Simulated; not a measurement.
Problem. K2PdBr4 in space group P4/mmm (No. 123; K on 2e, Pd on 1a, Br on 4j) is relaxed with PBEsol (plane waves, PAW). What lattice parameters of the conventional cell result?

Solution. a = 7.343 Å, c = 4.293 Å.

Problem. Give the free coordinates with the occupied sites.

Solution. In one choice of origin and axes:

| atom | site | symmetry | x | y | z |
|---|---|---|---|---|---|
| K | 2e | mmm. | 0.0000 | 0.5000 | 0.5000 |
| Pd | 1a | 4/mmm | 0.0000 | 0.0000 | 0.0000 |
| Br | 4j | m.2m | 0.2342 | 0.2342 | 0.0000 |

Problem. Is it a metal or does it have a gap at this level?

Solution. A gap of 1.18 eV, indirect.

The first step of the workflow began from a Materials Project structure, measured or hypothetical; the Crystallography Open Database files this formula in space group No. 123, but the cells were not matched. Its standing as an ambient phase is unchecked. The cell was relaxed with PBEsol under the symmetry of its start; its stability against distortions is not shown here. No spin polarisation was allowed. Spin–orbit coupling is left out wherever it is not named.

Potentials: the later of the program's two PAW sets.
